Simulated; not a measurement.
## YbTl$_{3}$, a known structure type with other elements, at an estimated volume

```
Tl Yb
1.0
     4.68692    0.00000    0.00000
     0.00000    4.68692    0.00000
     0.00000    0.00000    4.68692
Tl Yb
3 1
Direct
  0.00000 0.50000 0.50000
  0.50000 0.00000 0.50000
  0.50000 0.50000 0.00000
  0.00000 0.00000 0.00000
```

Level: r2SCAN, no spin polarisation; 500 eV; 5×5×5 Γ-centred mesh; fermi-dirac occupations (width 0.1 eV); the program, fixed geometry.

Q: What happens at the Fermi level?

A: It is a metal, with about 3.6 states/eV a cell as the mean within 0.25 eV of the Fermi level, mostly Yb f (37 %), Tl p (32 %) and Yb d (21 %).

Q: Which element gives electrons and which takes them?

A: Bader charges in e: Yb +1.34, Tl -0.45. In the mean Yb gives up most and Tl takes most.

Q: What do density and ELF say about some of the short contacts?

A: Tl–Tl at 3.31 Å: least valence density 0.15 e/Å³ and ELF 0.22 there. Tl–Yb at 3.31 Å: least valence density 0.12 e/Å³ and ELF 0.09 there. Both are smooth PAW fields, read partly inside the augmentation spheres.

Q: Is it stable against the elements?

A: -0.28 eV an atom against the elements' usual phases (free molecules for gases, crystals otherwise, with no correction for O₂ or N₂), so it is bound against them; other compounds may still compete. Relaxing would lower it.

Q: Is the cell too large or too small?

A: The pressure is 2.7 GPa (compression positive), so with the atoms held at these fractions the cell would first expand.

Origin: a known structure type with other elements, at an estimated volume, so it need not be a known compound. Caveats: no spin polarisation, so a magnetic state may lie lower; f levels without a U or exact exchange are poorly placed.

Run time: the run behind this (4 atoms in its input) took 36 s of wall time on one thread (processor not recorded). The program was a development build.
